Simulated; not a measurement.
Given:

AgI:
```xyz
2
Lattice="0.0000 2.9500 2.9500 2.9500 0.0000 2.9500 2.9500 2.9500 0.0000" Properties=species:S:1:pos:R:3 pbc="T T T"
Ag     0.0000     0.0000     0.0000
I      2.9500     2.9500     2.9500
```

This is the LDA-relaxed structure.

Task: All from the unnamed program at the LDA level (PAW), unless another level is named. Predict the band gap.

Result: 0.16 eV (indirect).

Task: What about the smallest direct gap on the standard path?

Result: 2.54 eV.

Task: Next, the electron effective mass?

Result: 0.20, 0.20, 0.45 mₑ (principal values).

Task: Next, the conduction-band minimum?

Result: at X (3 equivalent valleys).

Task: Give the valence-band maximum.

Result: at L.

Space group Fm-3m (rock salt). This is a known high-pressure phase of the composition, computed here at zero pressure and temperature. The cell was relaxed with LDA under the symmetry of its start; phonons show weakly imaginary modes. The run is not spin-polarised. Scalar-relativistic: spin–orbit coupling is off unless named, which matters more the heavier the elements.

Potentials: the earlier of the program's two PAW sets. The files were generated under PBE; for other functionals the program regenerates the frozen cores, and for LDA and PBEsol the local potential too.
